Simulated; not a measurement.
An input:

Input:
```yaml
crystal:
  lattice:
    - [-2.912070035, 2.912070035, 1.5400138648]
    - [2.912070035, -2.912070035, 1.5400138648]
    - [2.912070035, 2.912070035, -1.5400138648]
  atoms:
    - { symbol: Hg, position: [0.75, 0.25, 0.5] }
    - { symbol: Hg, position: [0.0, 0.0, 0.0] }
kpoints:
  mp_grid: { grid: [15, 15, 15] }
  band_path:
    path:
      - [[0.0, 0.0, 0.0], [0.0, 0.0, 0.5], [-0.5, 0.5, 0.5], [0.0, 0.0, 0.0], [0.3199174595, 0.3199174595, -0.3199174595]]  # Γ-X-M-Γ-Z
      - [[-0.3199174595, 0.6800825405, 0.3199174595], [-0.5, 0.5, 0.5]]  # Z_0-M
      - [[0.0, 0.0, 0.5], [0.25, 0.25, 0.25], [0.0, 0.5, 0.0], [0.0, 0.0, 0.0]]  # X-P-N-Γ
    npoints: 14
hamiltonian:
  xc: r2scan
  dispersion: d4
  pseudopotentials: { kind: paw }
scf:
  n_extra_bands: 8
  convergence: { dr2_threshold: 0.0000000001 }
  occupations: { method: gaussian, width: 0.1 }
checkpoint: { write: metal.run }
output:
  forces: true
  stress: true
  eigenvalues: true
  cutoff_correction: 700 eV
  dos:
    e_range: [-15.0, 12.0]
    de: 0.05
    nscf_kmesh: { grid: [23, 23, 23] }
    projected: { site_lists: { cell: [Hg] } }
```

Question: How many symmetry operations and irreducible k-points will the run report?

Answer: 16 operations, 288 of 3375 k-points.

Question: With a cutoff of 500 eV, how many plane waves at Γ?

Answer: 1301.

It took very roughly 110 core-seconds on shared server cores.

Space group I4_1/amd (β-Sn type). The first step of the workflow began from a Materials Project structure, measured or hypothetical; the Crystallography Open Database copy checked does not list it. It is not the usual solid phase (space group No. 166). The r²SCAN+D4 relaxation kept the symmetry of its start; whether a distortion lowers the energy is not shown. The substance is a gas or liquid at ambient conditions. The pairwise dispersion correction was not fitted to metals. Scalar-relativistic: spin–orbit coupling is off unless named, which matters more the heavier the elements.

Potentials: the later of the program's two PAW sets.

The program is a plane-wave DFT code.
